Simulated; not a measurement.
# Property card for MgTiNO

MgTiNO:
```yaml
crystal:
  lattice:
    - [2.96263, 0.00000, 0.00000]
    - [0.00000, 2.96263, 0.00000]
    - [0.00000, 0.00000, 8.63771]
  atoms:
    - { symbol: Ti, position: [0.50000, 0.00000, 0.88422] }
    - { symbol: N, position: [0.00000, 0.50000, 0.87260] }
    - { symbol: Ti, position: [0.00000, 0.50000, 0.11578] }
    - { symbol: N, position: [0.50000, 0.00000, 0.12740] }
    - { symbol: Mg, position: [0.50000, 0.00000, 0.37736] }
    - { symbol: O, position: [0.00000, 0.50000, 0.37805] }
    - { symbol: Mg, position: [0.00000, 0.50000, 0.62264] }
    - { symbol: O, position: [0.50000, 0.00000, 0.62195] }
```

Space group P4/nmm (No. 129); conventional cell a = b = 2.9626 Å, c = 8.6377 Å, α = β = γ = 90.00°.

Method: DFT-r²SCAN with PAW potentials. Geometry: relaxed at this level of theory. Other levels are named where they apply.

**Cell and energy**

```json
{
  "volume_per_atom": "9.48 Å³",
  "density": "4.48 g/cm³",
  "Formation energy from the elements (no fitted shifts)": "-2.37 eV/atom"
}
```

**Electronic structure**

```json
{
 "electronic_character": "metallic (no gap)",
 "Density of states at the Fermi level": "0.22 states/eV per atom (mean over ±0.08 eV)"
}
```

**Magnetism**

```json
{
  "magnetic_order": "non-magnetic (starting moments vanished)"
}
```

**Mechanics**

```json
{
 "Bulk modulus (Birch–Murnaghan fit)": "211 GPa",
 "Pressure derivative B′": "4.7"
}
```

**Charges**

```json
{
 "bader_charges": "Ti +1.83, N -1.88, Mg +1.74, O -1.69 e"
}
```

The start of the workflow was typed in or built on a structure type; neither database checked (COD, Materials Project) lists it. Whether it is the stable phase at ambient conditions was not checked. Symmetry was held in the r²SCAN relaxation; its stability against distortions is not shown here. The workflow began spin-polarised and lost its moments. The compound may be a true metal, but semilocal functionals without U, or a wrong spin order, can also close a gap. The references are the lowest solids computed at this level, not always the standard phases (solids in place of the gases).

Potentials: the earlier of the program's two PAW sets. The files were generated under PBE; for other functionals the program regenerates the frozen cores, and for LDA and PBEsol the local potential too.
